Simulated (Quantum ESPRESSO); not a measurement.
```yaml
crystal:
  lattice:
    - [1.47432, 0.85120, 4.32302]
    - [-1.47432, 0.85120, 4.32302]
    - [0.00000, -1.70240, 4.32302]
  atoms:
    - { symbol: Li, position: [0.00000, 0.00000, 0.00000] }
    - { symbol: H, position: [0.50000, 0.50000, 0.50000] }
    - { symbol: F, position: [0.41249, 0.41249, 0.41249] }
    - { symbol: F, position: [0.58751, 0.58751, 0.58751] }
```
The cell was made here from a computed Materials Project entry: strained by -1 % along the unique axis and by +0.5 % across it, atoms relaxed (PBE without dispersion, pw.x of a modified build of Quantum ESPRESSO, symmetry kept). The parent is LiHF2 in R-3m; whether this form has been observed was not checked. Stability against distortions was not tested.

A lattice sum over point charges, one formal value an element (Li +1, H +1, F -1), with no Sternheimer factor, costs far less than a self-consistent run. Taken along the main axis of each site's self-consistent tensor, it gives:

```tsv
site	V along that axis, point charges (a.u.)
H (atom 2)	-0.390
F (atoms 3, 4)	0.173
```

**Question.** How do the values of PBE PAW (JTH datasets; density from pw.x of Quantum ESPRESSO, gradients reconstructed from it by a script) compare?

**Answer.** 
| site | Vzz, PAW (a.u.) | PAW over point charges |
|---|---|---|
| H | 0.094 | -0.2 |
| F | 1.065 | 6.2 |
Along that axis the sign differs on H.  Cores are frozen. Against all-electron runs on small test molecules, this scheme's |Vzz| missed by −3 to +1 % on H, −6 to +4 % (−29 % in KF) on F.
